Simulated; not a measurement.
With plane-wave PAW PBEsol, Si in the trigonal phase (R-3; Si on 18f, Si on 6c) relaxes to a = 9.365 Å, c = 5.604 Å. Si on 6c has 4 nearest neighbours from 2.36 Å (tetrahedral).

Electronic character: metallic (no gap).

The bulk modulus is 84.4 GPa. The relaxed-ion elastic constants in GPa are C11 = 177, C12 = 48.7, C13 = 44.6, C14 = 8.7, C33 = 144, C44 = 61.5, C15 = -10.1. The elastic constants imply a Debye temperature near 604 K.

The workflow started from a Materials Project entry (that database holds measured and hypothetical structures alike); the Crystallography Open Database copy checked does not list it. It is not the phase usual at ambient conditions (space group No. 227). Symmetry was held in the PBEsol relaxation; whether a distortion lowers the energy is not shown. As this level gives no gap, shear constants depend on the k-mesh and smearing (Fermi–Dirac, 0.1 eV here).

Potentials: the later of the program's two PAW sets.
